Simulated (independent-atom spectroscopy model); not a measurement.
## Data sheet for HoIr₂ from an independent-atom model

Density 17.277 g/cm³ (from a cell in the Crystallography Open Database); formula mass 549 g/mol; mass fractions Ho 30.0 %, Ir 70.0 %.

**Photoelectron survey.** Peak areas are calculated for a homogeneous solid (computed cross sections, dipole angular factors, TPP-2M paths, tabulated binding energies of the elements, no chemical shifts). The TPP-2M gap parameter is set to 0, which shortens the paths if the solid is an insulator. Listed are full shells bound by more than 14 eV, with kinetic energy above 150 eV and area above 1 % of the strongest (a doublet is listed only if both partners pass the cuts on binding and kinetic energy, and then whole if its stronger partner passes 1 %); Auger lines and the 2s levels of N, O and F are left out, and shallow levels are bands in real solids.

Conditions: photon energy 1486.7 eV, 60° between source and analyser.

```tsv
binding energy (eV)	assignment	relative intensity
24.1	Ho 5p3/2	3.1
30.8	Ho 5p1/2	1.5
48.0	Ir 5p3/2	10.7
49.3	Ho 5s	1.6
60.8	Ir 4f7/2	79.8
63.0	Ir 5p1/2	4.6
63.8	Ir 4f5/2	62.7
95.2	Ir 5s	4.7
160.0	Ho 4d	59.8
296.3	Ir 4d5/2	100.0
308.2	Ho 4p3/2	20.1
311.9	Ir 4d3/2	67.8
343.5	Ho 4p1/2	8.8
432.4	Ho 4s	7.2
495.8	Ir 4p3/2	46.0
577.8	Ir 4p1/2	16.4
691.1	Ir 4s	13.7
```

**Electron mean free paths.** Computed with TPP-2M (inelastic) and free-atom Dirac partial waves (elastic, transport); the effective attenuation length for overlayers is L = λ(1 − 0.738 ω) with albedo ω = λ/(λ + λ_tr). The TPP-2M gap parameter is set to 0, which shortens the paths if the solid is an insulator. Both formulas are extrapolated above 2 keV.

TPP-2M valence count per formula unit: 27; free-electron plasmon energy 26.5 eV.

| energy (eV) | inelastic λ (nm) | elastic (nm) | transport (nm) | albedo | attenuation length (nm) |
| --- | --- | --- | --- | --- | --- |
| 200 | 0.512 | 0.246 | 1.72 | 0.229 | 0.425 |
| 261 | 0.581 | 0.292 | 1.65 | 0.260 | 0.469 |
| 500 | 0.851 | 0.435 | 1.69 | 0.334 | 0.641 |
| 700 | 1.07 | 0.519 | 1.98 | 0.350 | 0.791 |
| 737 | 1.11 | 0.532 | 2.06 | 0.349 | 0.820 |
| 1000 | 1.37 | 0.616 | 2.57 | 0.348 | 1.02 |
| 1200 | 1.57 | 0.673 | 3.05 | 0.340 | 1.18 |
| 8000 | 7.05 | 1.82 | 31.0 | 0.185 | 6.08 |

**Photon attenuation.** Mixture-rule values, computed from tabulated elemental coefficients (Elam et al. 2002): photoabsorption, coherent and incoherent scattering.

```
hν (keV)  μ/ρ (cm²/g)  half-value layer (mm)  photo (%)  coherent (%)  incoherent (%)
    2.78         2117               0.000189       99.5           0.5             0.0
    4.81        612.8               0.000655       98.8           1.2             0.0
      10        166.7                0.00241       97.3           2.6             0.0
    12.1        171.8                0.00234       97.8           2.1             0.0
   17.48        93.59                0.00429       97.4           2.6             0.1
      50        6.013                 0.0667       89.0           9.3             1.6
   59.54        6.989                 0.0574       92.5           6.1             1.4
     100        4.446                 0.0902       93.6           4.1             2.3
     300       0.3259                   1.23       67.1           7.7            25.2
   661.7      0.09822                   4.08       32.0           5.7            62.4
```

**X-ray optical constants.** Computed refractive index n = 1 − δ + iβ (Henke tables, independent atoms, no near-edge structure). The attenuation length counts photoabsorption alone, and no critical angle is given where β exceeds 0.3 δ.

```
hν (eV)          δ          β  attenuation length (μm)  critical angle (°)
   72.8  1.076e-01  8.874e-02                   0.0153                   –
  91.84  6.755e-02  3.896e-02                   0.0276                   –
   92.2  6.694e-02  3.857e-02                   0.0277                   –
    277  9.566e-03  1.032e-02                   0.0345                   –
  524.9  4.643e-03  3.541e-03                   0.0531                   –
  676.8  3.337e-03  1.948e-03                   0.0748                   –
   4170  1.557e-04  3.636e-05                    0.651                1.01
 6930.3  5.619e-05  6.061e-06                     2.35               0.607
  19400  7.614e-06  6.124e-07                     8.30               0.224
```

The total electron density is 4.19 per Å³.
